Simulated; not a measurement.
An input:

Input:
```yaml
crystal:
  lattice:
    - [6.9879350255, 0.0, 0.0]
    - [0.0, 6.9879350255, 0.0]
    - [0.0, 0.0, 6.9879350255]
  atoms:
    - { symbol: Ga, position: [0.25, 0.0, 0.5] }
    - { symbol: Ga, position: [0.5, 0.25, 0.0] }
    - { symbol: Ga, position: [0.5, 0.75, 0.0] }
    - { symbol: Ga, position: [0.75, 0.0, 0.5] }
    - { symbol: Ga, position: [0.0, 0.5, 0.75] }
    - { symbol: Ga, position: [0.0, 0.5, 0.25] }
    - { symbol: As, position: [0.25, 0.5, 0.0] }
    - { symbol: As, position: [0.0, 0.25, 0.5] }
    - { symbol: As, position: [0.0, 0.75, 0.5] }
    - { symbol: As, position: [0.75, 0.5, 0.0] }
    - { symbol: As, position: [0.5, 0.0, 0.75] }
    - { symbol: As, position: [0.5, 0.0, 0.25] }
kpoints:
  mp_grid: { grid: [4, 4, 4] }
  band_path:
    path:
      - [[0.0, 0.0, 0.0], [0.0, 0.5, 0.0], [0.5, 0.5, 0.0], [0.0, 0.0, 0.0], [0.5, 0.5, 0.5], [0.0, 0.5, 0.0]]  # Γ-X-M-Γ-R-X
      - [[0.5, 0.5, 0.5], [0.5, 0.5, 0.0]]  # R-M
      - [VBM, CBM]
    npoints: 18
hamiltonian:
  xc: r2scan
  pseudopotentials: { kind: paw }
scf:
  n_extra_bands: 24
  convergence: { dr2_threshold: 0.0000000001 }
  occupations: { method: fixed }
checkpoint: { write: static.run }
output:
  forces: true
  stress: true
  eigenvalues: true
  cutoff_correction: 700 eV
  dos:
    e_range: [-15.0, 12.0]
    de: 0.05
    nscf_kmesh: { grid: [6, 6, 6] }
    projected: { site_lists: { cell: [As, Ga] } }
```

Task: How many symmetry operations and irreducible k-points will the run report?

Result: 48 operations, 10 of 64 k-points.

Task: With a cutoff of 500 eV, how many plane waves at Γ?

Result: 8709.

It took roughly 6 core-minutes on shared server cores.

Space group Pm-3n. The start of the workflow was typed in or built on a structure type; neither database checked (COD, Materials Project) lists it. It is not the phase usual at ambient conditions (space group No. 216). The cell was relaxed with r²SCAN under the symmetry of its start; its stability against distortions is not shown here. The volume moved by 22 % from the start of the relaxation.

Potentials: the later of the program's two PAW sets.

The program is a plane-wave DFT code.
